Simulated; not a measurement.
Input:

Input:
```yaml
crystal:
  lattice:
    - [6.2959674634, 0.0, 0.0]
    - [0.0, 6.2959674634, 0.0]
    - [0.0, 0.0, 6.2959674634]
  atoms:
    - { symbol: Ge, position: [0.1214213232, 0.8785786768, 0.3785786768] }
    - { symbol: Ge, position: [0.3785786768, 0.1214213232, 0.8785786768] }
    - { symbol: Ge, position: [0.6214213232, 0.6214213232, 0.6214213232] }
    - { symbol: Ge, position: [0.8785786768, 0.3785786768, 0.1214213232] }
    - { symbol: Te, position: [0.8768065595, 0.1231934405, 0.6231934405] }
    - { symbol: Te, position: [0.6231934405, 0.8768065595, 0.1231934405] }
    - { symbol: Te, position: [0.3768065595, 0.3768065595, 0.3768065595] }
    - { symbol: Te, position: [0.1231934405, 0.6231934405, 0.8768065595] }
    - { symbol: Pt, position: [0.5144984522, 0.4855015478, 0.9855015478] }
    - { symbol: Pt, position: [0.9855015478, 0.5144984522, 0.4855015478] }
    - { symbol: Pt, position: [0.0144984522, 0.0144984522, 0.0144984522] }
    - { symbol: Pt, position: [0.4855015478, 0.9855015478, 0.5144984522] }
kpoints:
  mp_grid: { grid: [5, 5, 5] }
  band_path:
    path:
      - [[0.0, 0.0, 0.0], [0.0, 0.5, 0.0], [0.5, 0.5, 0.0], [0.0, 0.0, 0.0], [0.5, 0.5, 0.5], [0.0, 0.5, 0.0]]  # Γ-X-M-Γ-R-X
      - [[0.5, 0.5, 0.5], [0.5, 0.5, 0.0], [0.5, 0.0, 0.0]]  # R-M-X_1
      - [VBM, CBM]
    npoints: 16
hamiltonian:
  xc: r2scan
  pseudopotentials: { kind: paw }
scf:
  n_extra_bands: 24
  convergence: { dr2_threshold: 0.0000000001 }
  occupations: { method: fixed }
checkpoint: { write: static.run }
output:
  forces: true
  stress: true
  eigenvalues: true
  cutoff_correction: 700 eV
  dos:
    e_range: [-15.0, 12.0]
    de: 0.05
    nscf_kmesh: { grid: [7, 7, 7] }
    projected: { site_lists: { cell: [Ge, Pt, Te] } }
```

Output (shortened):

```
Pseudopotential: Ge, paw, valence charge 14
Pseudopotential: Te, paw, valence charge 16
Pseudopotential: Pt, paw, valence charge 18
Functional definition: r2SCAN
Crystal: 12 atoms, lattice volume = 249.567 Å³
Basis set: ecut = 500 eV, 6355 PW (Γ), exchange–correlation on 192×192×192 points (64 copies of the dense FFT grid, shifted against one another)
Bands: 120, of which v1, the nominal top of the filled ones, is band 96 counted from 1 (95 counted from 0)
Symmetry: 12 space group operations
Space group: P213 (ITA 198), of the structure as read, at distance tolerance 6.3e-5 Å
k-points: 11 of 125 (time reversal used)
SCF iter   1: F=—  HF=-95343.655530 eV  |F-HF|=—  |Δ(HF+E_count)|=         —  Δρ=6.66e-3  dr2=1.19e-1  dr2_τ=1.26e-1  ethr=1.77e-3  ⟨swp⟩=5.0  Hψ=4095  notcnv=0  defer=239
preconditioner: auto → Resta (q_TF=auto, 2.612 Å⁻¹)
SCF iter   2: F=—  HF=-95343.767287 eV  |F-HF|=—  |Δ(HF+E_count)|=   1.12e-1  Δρ=3.41e-3  dr2=1.78e-2  dr2_τ=5.20e-3  ethr=6.19e-5  ⟨swp⟩=2.3  Hψ=2206  notcnv=0  defer=240
SCF iter   3: F=—  HF=-95343.771637 eV  |F-HF|=—  |Δ(HF+E_count)|=   4.35e-3  Δρ=1.86e-3  dr2=6.20e-3  dr2_τ=2.98e-4  ethr=9.28e-6  ⟨swp⟩=2.0  Hψ=1408  notcnv=0  defer=241
SCF iter   4: F=—  HF=-95343.773731 eV  |F-HF|=—  |Δ(HF+E_count)|=   2.09e-3  Δρ=5.03e-4  dr2=9.65e-4  dr2_τ=1.29e-4  ethr=3.23e-6  ⟨swp⟩=2.0  Hψ=1575  notcnv=0  defer=241
SCF iter   5: F=—  HF=-95343.773474 eV  |F-HF|=—  |Δ(HF+E_count)|=   2.57e-4  Δρ=1.69e-4  dr2=2.94e-5  dr2_τ=3.03e-6  ethr=5.02e-7  ⟨swp⟩=2.0  Hψ=1772  notcnv=0  defer=238
SCF iter   6: F=—  HF=-95343.773507 eV  |F-HF|=—  |Δ(HF+E_count)|=   3.31e-5  Δρ=3.44e-5  dr2=3.73e-6  dr2_τ=1.71e-7  ethr=1.53e-8  ⟨swp⟩=2.0  Hψ=1772  notcnv=0  defer=208
SCF iter   7: F=—  HF=-95343.773389 eV  |F-HF|=—  |Δ(HF+E_count)|=   1.17e-4  Δρ=8.09e-6  dr2=1.73e-7  dr2_τ=7.49e-9  ethr=1.94e-9  ⟨swp⟩=2.0  Hψ=1772  notcnv=0  defer=208
SCF iter   8: F=—  HF=-95343.773390 eV  |F-HF|=—  |Δ(HF+E_count)|=   1.04e-7  Δρ=2.15e-6  dr2=6.36e-9  dr2_τ=7.74e-10  ethr=9.02e-11  ⟨swp⟩=2.0  Hψ=1552  notcnv=0  defer=208
SCF iter  10: F=-95343.773390 eV  HF=-95343.773390 eV  |F-HF|=7.28e-11  |Δ(HF+E_count)|=  2.76e-10  Δρ=7.06e-8  dr2=8.72e-12  dr2_τ=1.56e-12  ethr=1.00e-12  ⟨swp⟩=13.5  Hψ=7564  notcnv=0
SCF 1 converged in 10 iterations: F = -95343.773390 eV  dr2 = 8.72e-12
NSCF: frozen V_eff on 24 k-points
NSCF: frozen V_eff on 24 k-points
NSCF: frozen V_eff on 24 k-points
NSCF: frozen V_eff on 24 k-points
NSCF: frozen V_eff on 5 k-points
NSCF: frozen V_eff on 17 k-points
NSCF: frozen V_eff on 24 k-points
NSCF: frozen V_eff on 1 k-points
NSCF: frozen V_eff on 21 k-points
NSCF: frozen V_eff on 24 k-points
NSCF: frozen V_eff on 1 k-points
NSCF: frozen V_eff on 24 k-points
NSCF: frozen V_eff on 6 k-points
NSCF: frozen V_eff on 20 k-points
NSCF: frozen V_eff on 20 k-points
NSCF: frozen V_eff on 5 k-points
NSCF: frozen V_eff on 17 k-points
NSCF: frozen V_eff on 5 k-points
NSCF: frozen V_eff on 131 k-points
NSCF: frozen V_eff on 24 k-points
SCF converged after 10 iterations
Free energy (F): -95343.773390 eV
Harris-Foulkes:  -95343.773390 eV  (|F-HF|=7.28e-11)
Internal energy: -95343.773390 eV  (E = F + TS)
E sigma→0 (E₀):  -95343.773390 eV
Estimated correction to a cutoff of 700 eV: -0.015022 eV
Fermi energy:    13.735047 eV
--- Per-component energies (eV) ---
  E_band       = -2391.991803
  E_kinetic    = 3719.666044
  E_local      = -20820.428485  (includes V_loc(G=0)·N_el)
  E_nonlocal   = 1236.405648
  E_hartree    = 9738.086565
  E_xc         = -1743.072342
  E_vxc        = -2077.446952  (∫ρ·V_xc dr)
  E_paw        = -64799.971999  (= ΣΔE_a)
  E_vpaw       = -4055.999685  (= ΣTr[D̂ρ^β])
  E_aug_tail   = 0.000540  (compensation charges beyond the density's cutoff)
  E_vtau       = 129.638012  (kinetic-family band-sum trace: ∫τ·v_τ [+ j·A + Jᵃ·Aᵃ] dr)
  E_ewald      = -22670.329742
  E_core_change = -4.129619  (= ΣΔE_core)
  E_smearing   =  0.000000  (= −TS)
  E_closure    =  0.000000  (closes the sum)
  Σ components = -95343.773390   (vs F -95343.773390, Δ=0.00e0)
  [band-id]    e_kinetic+e_local+e_nonlocal+2·e_hartree+e_vxc+e_vpaw+e_augmentation_tail+e_vtau = -2391.991748   (vs E_band -2391.991803, Δ=5.46e-5)
--- Forces (eV/Å), atoms counted from 1 ---
  atom   1  Ge     0.00019032    -0.00019032    -0.00019032
  atom   2  Ge    -0.00019032     0.00019032    -0.00019032
  atom   3  Ge     0.00019032     0.00019032     0.00019032
  atom   4  Ge    -0.00019032    -0.00019032     0.00019032
  atom   5  Te     0.00001545    -0.00001545    -0.00001545
  atom   6  Te    -0.00001545     0.00001545    -0.00001545
  atom   7  Te     0.00001545     0.00001545     0.00001545
  atom   8  Te    -0.00001545    -0.00001545     0.00001545
  atom   9  Pt     0.00000486    -0.00000486    -0.00000486
  atom  10  Pt    -0.00000486     0.00000486    -0.00000486
  atom  11  Pt     0.00000486     0.00000486     0.00000486
  atom  12  Pt    -0.00000486    -0.00000486     0.00000486
  max |Σ_I F_I| component: 1.79e-16 eV/Å
--- Stress (GPa, compression-positive) ---
        0.002524       0.000000       0.000000
        0.000000       0.002524       0.000000
        0.000000       0.000000       0.002524
  P = ⅓ Tr σ = 0.0025 GPa (0.025 kbar)
--- Band table (eV; the first three rows and the last of 11) ---
  k-point 0: bands = ["-87.1187", "-87.1187", "-87.1187", "-87.1187", "-40.7689", "-40.7689", "-40.7689", "-40.7683", "-40.7683", "-40.7681", "-40.7681", "-40.7681", "-40.6294", "-40.6293", "-40.6293", "-40.6293", "-24.3325", "-24.3325", "-24.3325", …
  k-point 1: bands = ["-87.1187", "-87.1187", "-87.1187", "-87.1187", "-40.7689", "-40.7689", "-40.7687", "-40.7683", "-40.7683", "-40.7681", "-40.7681", "-40.7681", "-40.6293", "-40.6293", "-40.6293", "-40.6293", "-24.3327", "-24.3325", "-24.3324", …
  k-point 2: bands = ["-87.1187", "-87.1187", "-87.1187", "-87.1187", "-40.7689", "-40.7688", "-40.7685", "-40.7684", "-40.7683", "-40.7682", "-40.7682", "-40.7681", "-40.6293", "-40.6293", "-40.6293", "-40.6293", "-24.3327", "-24.3326", "-24.3322", …
  k-point 10: bands = ["-87.1187", "-87.1187", "-87.1187", "-87.1187", "-40.7688", "-40.7688", "-40.7687", "-40.7687", "-40.7681", "-40.7681", "-40.7681", "-40.7680", "-40.6293", "-40.6293", "-40.6293", "-40.6293", "-24.3328", "-24.3327", "-24.3317", …
```

Cost: very roughly 15 core-minutes on shared cores.

Space group P2_13. The first step of the workflow began from a Materials Project structure, measured or hypothetical; the Crystallography Open Database copy checked does not list it. Whether it is the stable phase at ambient conditions was not checked. Symmetry was held in the r²SCAN relaxation; its stability against distortions is not shown here. The run is not spin-polarised. Spin–orbit coupling is left out wherever it is not named.

Potentials: the later of the program's two PAW sets.

The program is a plane-wave DFT code.
